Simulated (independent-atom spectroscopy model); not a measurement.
X-ray reflectivity of Au / VO₂ / NbN / Si

Model calculation of the specular X-ray reflectivity by Parratt recursion with Névot-Croce roughness and Henke factors; no beam divergence or background; θ is the grazing angle of incidence, not 2θ. Photon energy 8047.8 eV; layers from the top.

```
layer  density (g/cm³)  thickness (nm)  roughness of its top (nm)
   Au            16.62            46.8                       0.99
  VO₂             3.98            3.91                       0.15
  NbN             7.34            35.9                       0.68
   Si             2.33       substrate                        0.2
```

| θ (°) | log₁₀ R |
| --- | --- |
| 0.06 | -0.01 |
| 0.07 | -0.01 |
| 0.08 | -0.02 |
| 0.09 | -0.02 |
| 0.1 | -0.02 |
| 0.11 | -0.02 |
| 0.12 | -0.02 |
| 0.13 | -0.03 |
| 0.14 | -0.03 |
| 0.15 | -0.03 |
| 0.16 | -0.03 |
| 0.17 | -0.04 |
| 0.18 | -0.04 |
| 0.19 | -0.04 |
| 0.2 | -0.04 |
| 0.21 | -0.04 |
| 0.22 | -0.05 |
| 0.23 | -0.05 |
| 0.24 | -0.05 |
| 0.25 | -0.06 |
| 0.26 | -0.06 |
| 0.27 | -0.06 |
| 0.28 | -0.06 |
| 0.29 | -0.07 |
| 0.3 | -0.07 |
| 0.31 | -0.08 |
| 0.32 | -0.08 |
| 0.33 | -0.08 |
| 0.34 | -0.09 |
| 0.35 | -0.09 |
| 0.36 | -0.10 |
| 0.37 | -0.10 |
| 0.38 | -0.11 |
| 0.39 | -0.12 |
| 0.4 | -0.12 |
| 0.41 | -0.13 |
| 0.42 | -0.14 |
| 0.43 | -0.15 |
| 0.44 | -0.16 |
| 0.45 | -0.18 |

Away from its ends the grid shows no minima deeper than 0.02 in log₁₀ R, and log₁₀ R is -0.2 at 0.45°.
